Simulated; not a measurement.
Ti2Pd (MoSi2 or CaC2 type, space group No. 139) is relaxed with PBE (plane waves, PAW). What lattice parameters of the conventional cell result?

a = 3.122 Å, c = 9.972 Å.

Give the free coordinates with the occupied sites.

In one choice of origin and axes:

```json
[
 {"atom": "Pd", "site": "2a", "symmetry": "4/mmm", "x": "0.0000", "y": "0.0000", "z": "0.0000"},
 {"atom": "Ti", "site": "4e", "symmetry": "4mm", "x": "0.0000", "y": "0.0000", "z": "0.3356"}
]
```

Space group I4/mmm (MoSi2 or CaC2 type). The workflow started from an entry of the Crystallography Open Database (COD). Whether it is the stable phase at ambient conditions was not checked. Symmetry was held in the PBE relaxation; whether a distortion lowers the energy is not shown. No spin polarisation was allowed. Axis ratios of metals converge slowly with the k-mesh, so a and c are less sure than the volume.

Potentials: the later of the program's two PAW sets.
